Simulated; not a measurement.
Ni:
```
Ni
1.0
    0.00000     1.73178     1.73178
    1.73178     0.00000     1.73178
    1.73178     1.73178     0.00000
Ni
1
Direct
  0.00000   0.00000   0.00000
```
The run started spin-polarised and ended ferromagnetic.

Relaxed with PBEsol.

### Question
Which orbitals make up the states near the Fermi level in plane-wave PAW PBEsol?

### Answer
Within 0.5 eV of the Fermi level: Ni 3d 94 %. Projections are on Löwdin-orthogonalised atomic valence shells; empty p or d shells of many metals are not among them.

### Question
Tabulate the density of states.

### Answer
States/eV per cell of 1 atom, in 0.25 eV bins, energy from the Fermi level.

| E (eV) | total | Ni 3d | Ni 4s |
|---|---|---|---|
| -7.85 | 0.09 | 0.00 | 0.09 |
| -7.60 | 0.10 | 0.00 | 0.10 |
| -7.35 | 0.11 | 0.01 | 0.10 |
| -7.10 | 0.12 | 0.01 | 0.11 |
| -6.85 | 0.14 | 0.01 | 0.12 |
| -6.60 | 0.15 | 0.02 | 0.13 |
| -6.35 | 0.17 | 0.02 | 0.14 |
| -6.10 | 0.19 | 0.03 | 0.15 |
| -5.85 | 0.22 | 0.05 | 0.16 |
| -5.60 | 0.26 | 0.08 | 0.18 |
| -5.35 | 0.34 | 0.13 | 0.20 |
| -5.10 | 0.52 | 0.28 | 0.22 |
| -4.85 | 0.76 | 0.51 | 0.24 |
| -4.60 | 0.98 | 0.73 | 0.23 |
| -4.35 | 1.24 | 1.03 | 0.19 |
| -4.10 | 1.42 | 1.25 | 0.14 |
| -3.85 | 1.42 | 1.30 | 0.09 |
| -3.60 | 1.63 | 1.53 | 0.05 |
| -3.35 | 1.56 | 1.47 | 0.03 |
| -3.10 | 1.86 | 1.74 | 0.04 |
| -2.85 | 1.84 | 1.71 | 0.05 |
| -2.60 | 2.31 | 2.15 | 0.07 |
| -2.35 | 2.63 | 2.48 | 0.07 |
| -2.10 | 2.29 | 2.13 | 0.07 |
| -1.85 | 2.09 | 1.96 | 0.06 |
| -1.60 | 2.60 | 2.49 | 0.05 |
| -1.35 | 2.21 | 2.13 | 0.04 |
| -1.10 | 2.14 | 2.07 | 0.04 |
| -0.85 | 2.67 | 2.61 | 0.04 |
| -0.60 | 3.03 | 2.97 | 0.04 |
| -0.35 | 1.27 | 1.21 | 0.05 |
| -0.10 | 1.41 | 1.33 | 0.06 |
| 0.15 | 1.94 | 1.85 | 0.06 |
| 0.40 | 0.70 | 0.60 | 0.08 |
| 0.65 | 0.34 | 0.22 | 0.09 |
| 0.90 | 0.33 | 0.19 | 0.09 |
| 1.15 | 0.31 | 0.16 | 0.10 |
| 1.40 | 0.30 | 0.14 | 0.10 |
| 1.65 | 0.29 | 0.12 | 0.10 |
| 1.90 | 0.28 | 0.11 | 0.10 |
| 2.15 | 0.27 | 0.09 | 0.10 |
| 2.40 | 0.27 | 0.08 | 0.10 |
| 2.65 | 0.26 | 0.07 | 0.09 |
| 2.90 | 0.25 | 0.06 | 0.09 |
| 3.15 | 0.24 | 0.06 | 0.08 |
| 3.40 | 0.23 | 0.05 | 0.07 |
| 3.65 | 0.22 | 0.04 | 0.07 |
| 3.90 | 0.21 | 0.04 | 0.06 |
| 4.15 | 0.20 | 0.03 | 0.05 |
| 4.40 | 0.18 | 0.03 | 0.05 |
| 4.65 | 0.17 | 0.02 | 0.04 |

Space group Fm-3m (fcc (Cu type)). The cell was relaxed with PBEsol under the symmetry of its start. The final state is ferromagnetic, chosen from 3 collinear starts compared on coarse meshes (ties went to the first, and starts can fall back to one state), not a proven ground state. Textbook magnetic order: ferromagnetic.

Potentials: the earlier of the program's two PAW sets. The files were generated under PBE; for other functionals the program regenerates the frozen cores, and for LDA and PBEsol the local potential too.
